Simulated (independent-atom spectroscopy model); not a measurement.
X-ray reflectivity of In / GaN

Simulated: specular X-ray reflectivity by Parratt recursion with Névot-Croce roughness and Henke factors; no beam divergence or background; θ is the grazing angle of incidence, not 2θ. Photon energy 8047.8 eV; layers from the top.

| layer | density (g/cm³) | thickness (nm) | roughness of its top (nm) |
| --- | --- | --- | --- |
| In | 6.68 | 2.73 | 0.22 |
| GaN | 6.15 | substrate | 0.76 |

(θ (°), log₁₀ R): (0.100, -0.02), (0.150, -0.03), (0.200, -0.05), (0.250, -0.07), (0.300, -0.10), (0.350, -0.56), (0.400, -1.11), (0.450, -1.43), (0.500, -1.67), (0.550, -1.87), (0.600, -2.04), (0.650, -2.19), (0.700, -2.32), (0.750, -2.45), (0.800, -2.56), (0.850, -2.67), (0.900, -2.78), (0.950, -2.88), (1.000, -2.97), (1.050, -3.07), (1.100, -3.16), (1.150, -3.25), (1.200, -3.34), (1.250, -3.43), (1.300, -3.51), (1.350, -3.59), (1.400, -3.67), (1.450, -3.74), (1.500, -3.81), (1.550, -3.88), (1.600, -3.95), (1.650, -4.02), (1.700, -4.08), (1.750, -4.14), (1.800, -4.19), (1.850, -4.25), (1.900, -4.30), (1.950, -4.36), (2.000, -4.41), (2.050, -4.46), (2.100, -4.51), (2.150, -4.55), (2.200, -4.60), (2.250, -4.65), (2.300, -4.70), (2.350, -4.74), (2.400, -4.79), (2.450, -4.84), (2.500, -4.88), (2.550, -4.93), (2.600, -4.97), (2.650, -5.02), (2.700, -5.06), (2.750, -5.11), (2.800, -5.15), (2.850, -5.19), (2.900, -5.24), (2.950, -5.28), (3.000, -5.32), (3.050, -5.36)

The reflectivity stays below one half from 0.35° on. Away from its ends the grid shows no minima deeper than 0.02 in log₁₀ R, and log₁₀ R is -5.4 at 3.05°.
